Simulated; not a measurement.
FeB$_{2}$ in space group Pnma (No. 62; Fe on 4c, B on 8d) at seven volumes, the unnamed program at the LDA level (PAW), shape and atoms relaxed at each. One row is withheld.

```json
[
 {"V (Å³/atom)": "6.250", "P (GPa)": "40.06", "gap on the k-mesh (eV)": "0.41"},
 {"V (Å³/atom)": "6.456", "P (GPa)": "24.58", "gap on the k-mesh (eV)": "0.42"},
 {"V (Å³/atom)": "6.662", "P (GPa)": "11.33", "gap on the k-mesh (eV)": "0.42"},
 {"V (Å³/atom)": "6.868", "P (GPa)": "0.00", "gap on the k-mesh (eV)": "0.43"},
 {"V (Å³/atom)": "7.074", "P (GPa)": "?", "gap on the k-mesh (eV)": "?"},
 {"V (Å³/atom)": "7.280", "P (GPa)": "-17.94", "gap on the k-mesh (eV)": "0.44"},
 {"V (Å³/atom)": "7.486", "P (GPa)": "-24.97", "gap on the k-mesh (eV)": "0.43"}
]
```

Task: Fit the shown pressures and predict the withheld one.

Result: P = (3/2)B₀(x^(7/2) − x^(5/2))[1 + (3/4)(B′ − 4)(x − 1)] with x = (V₀/V)^(2/3). Least squares on the six rows gives V₀ = 6.868 Å³/atom, B₀ = 348 GPa, B′ = 4.22. At V = 7.074, x = 0.9805 and P = -9.66 GPa. The run itself gave -9.68 GPa.

Task: Do the same for the gap.

Result: A parabola in y = ln(V/V₀) gives E_g = 0.43 + (0.1)y + (-1)y² eV; at y = 0.0296 that is 0.43 eV. The run gave 0.43 eV.

The first step of the workflow began from a Materials Project structure, measured or hypothetical; the Crystallography Open Database copy checked does not list it. COD files the formula under space group No. 191, so this cell is another polymorph or a model. Its standing as an ambient phase is unchecked. Symmetry was held in the LDA relaxation; of distortions, only those at the zone centre were tested. The run is not spin-polarised.

Potentials: the later of the program's two PAW sets.
